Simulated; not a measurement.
Ge2BP:
```cif
data_BGe2P
_chemical_formula_sum 'B1 P1 Ge2'
_space_group_name_H-M_alt 'P 1'
_space_group_IT_number 1
_cell_length_a 6.34009
_cell_length_b 6.34009
_cell_length_c 6.34009
_cell_angle_alpha 32.837
_cell_angle_beta 32.837
_cell_angle_gamma 32.837
loop_
_space_group_symop_operation_xyz
  'x, y, z'
loop_
_atom_site_label
_atom_site_type_symbol
_atom_site_fract_x
_atom_site_fract_y
_atom_site_fract_z
_atom_site_occupancy
B1 B 0.00022 0.00022 0.00022 1
P1 P 0.89229 0.89229 0.89229 1
Ge1 Ge 0.49769 0.49769 0.49769 1
Ge2 Ge 0.35977 0.35977 0.35977 1
```

Relaxed with PBEsol.

Decompose the optical modes at the zone centre into irreducible representations, and say which are infrared and Raman allowed.

Point group 3m: Γ_opt = 3A1 + 3E. Infrared: A1, E. Raman: A1, E.

Assign frequencies (DFPT, PBEsol (plane waves, PAW)).

E 95, A1 256, E 373, A1 382, E 568, A1 645 cm⁻¹.

Space group R3m. The start of the workflow was typed in or built on a structure type; neither database checked (COD, Materials Project) lists it. Whether it is the stable phase at ambient conditions was not checked. The PBEsol relaxation kept the symmetry of its start; whether a distortion lowers the energy is not shown. As this level gives no gap, phonon frequencies hold no LO–TO term and depend on the k-mesh and smearing (Fermi–Dirac, 0.1 eV here).

Potentials: the earlier of the program's two PAW sets. The files were generated under PBE; for other functionals the program regenerates the frozen cores, and for LDA and PBEsol the local potential too.
